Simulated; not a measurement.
CoAs:
```yaml
crystal:
  lattice:
    - [5.21920, 0.00000, 0.00000]
    - [0.00000, 3.45513, 0.00000]
    - [0.00000, 0.00000, 5.85718]
  atoms:
    - { symbol: Co, position: [0.50130, 0.75000, 0.29465] }
    - { symbol: Co, position: [0.49870, 0.25000, 0.70535] }
    - { symbol: Co, position: [0.99870, 0.25000, 0.79465] }
    - { symbol: Co, position: [0.00130, 0.75000, 0.20535] }
    - { symbol: As, position: [0.79672, 0.75000, 0.58562] }
    - { symbol: As, position: [0.20328, 0.25000, 0.41438] }
    - { symbol: As, position: [0.70328, 0.25000, 0.08562] }
    - { symbol: As, position: [0.29672, 0.75000, 0.91438] }
```

Relaxed with r²SCAN. The run started spin-polarised and ended ferromagnetic. Special points in fractions of this cell's reciprocal vectors: Γ (0.000, 0.000, 0.000); X (0.500, 0.000, 0.000); S (0.500, 0.500, 0.000); Y (0.000, 0.500, 0.000); Z (0.000, 0.000, 0.500); U (0.500, 0.000, 0.500); R (0.500, 0.500, 0.500); T (0.000, 0.500, 0.500).

Q: List the band energies nearest the Fermi level at these points for plane-wave PAW r²SCAN.

A: In eV from the Fermi level; about four levels below and three above (degenerate sets whole), none deeper than 8.9 eV; points with the same levels are listed once.

| k | below | above |
|---|---|---|
| Γ ↑ | -1.48 -1.21 -1.11 -0.53 | 0.51 0.94 1.71 |
| X ↑ | -1.40 -1.40 -0.13 -0.13 | 0.75 0.75 1.96 1.96 |
| S ↑ | -0.06 -0.06 -0.06 -0.06 | 3.36 3.36 3.36 3.36 |
| Y ↑ | -1.34 -1.34 -0.42 -0.42 | 1.30 1.30 1.68 1.68 |
| Z ↑ | -1.31 -1.31 -0.27 -0.27 | 0.02 0.02 1.40 1.40 |
| U ↑ | -1.72 -1.72 -0.91 -0.91 | 0.11 0.11 1.17 1.17 |
| R ↑ | -1.43 -1.43 -1.43 -1.43 | 1.31 1.31 1.31 1.31 |
| T ↑ | -1.27 -1.27 -0.24 -0.24 | 0.56 0.56 1.62 1.62 |
| Γ ↓ | -1.09 -1.06 -0.98 -0.90 | 0.52 0.76 1.53 |
| X ↓ | -0.93 -0.93 -0.83 -0.83 | 0.45 0.45 0.90 0.90 |
| S ↓ | -0.77 -0.77 -0.77 -0.77 | 0.57 0.57 0.57 0.57 |
| Y ↓ | -1.17 -1.17 -0.95 -0.95 | 0.47 0.47 1.61 1.61 |
| Z ↓ | -1.08 -1.08 -1.06 -1.06 | 0.40 0.40 0.69 0.69 |
| U ↓ | -1.29 -1.29 -0.63 -0.63 | 0.75 0.75 1.50 1.50 |
| R ↓ | -0.78 -0.78 -0.78 -0.78 | 1.58 1.58 1.58 1.58 |
| T ↓ | -1.01 -1.01 -0.97 -0.97 | 0.55 0.55 0.87 0.87 |

Space group Pnma, the MnP structure type that CoAs adopts at room temperature. The workflow started from a Materials Project entry. The r²SCAN relaxation kept the symmetry of its start; whether a distortion lowers the energy is not shown. The final state is ferromagnetic, the only order run, not a proven ground state. Other orbital occupations within this spin state were not tried. Spin–orbit coupling is left out wherever it is not named.

Potentials: the later of the program's two PAW sets.
